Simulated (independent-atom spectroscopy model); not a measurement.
X-ray reflectivity of MgF₂ / HfO₂ / VO₂ / InP

Calculated: specular X-ray reflectivity by Parratt recursion with Névot-Croce roughness and Henke factors; no beam divergence or background; θ is the grazing angle of incidence, not 2θ. Photon energy 17479.3 eV; layers from the top.

```csv
layer,density (g/cm³),thickness (nm),roughness of its top (nm)
MgF₂,2.7,7.35,0.49
HfO₂,8.76,11.3,0.92
VO₂,4.16,9.81,0.31
InP,4.81,substrate,0.53
```

```
θ (°)  log₁₀ R
 0.07    -0.01
 0.09    -0.01
 0.11    -0.02
 0.13    -0.04
 0.15    -0.12
 0.17    -0.30
 0.19    -0.63
 0.21    -1.01
 0.23    -1.46
 0.25    -2.14
 0.27    -2.35
 0.29    -1.94
 0.31    -1.83
 0.33    -1.99
 0.35    -2.42
 0.37    -3.37
 0.39    -4.22
 0.41    -3.43
 0.43    -3.48
 0.45    -3.72
 0.47    -3.51
 0.49    -3.21
 0.51    -3.14
 0.53    -3.34
 0.55    -3.92
 0.57    -5.74
 0.59    -4.01
 0.61    -3.70
 0.63    -3.73
 0.65    -4.00
 0.67    -4.54
 0.69    -4.63
 0.71    -4.28
 0.73    -4.23
 0.75    -4.52
 0.77    -5.20
 0.79    -4.94
 0.81    -4.51
 0.83    -4.41
 0.85    -4.55
```

The reflectivity stays below one half from 0.19° on. Away from its ends the grid shows 6 minima deeper than 0.02 in log₁₀ R, and log₁₀ R is -4.5 at 0.85°. Above the critical angle this step would barely resolve the fastest fringes.
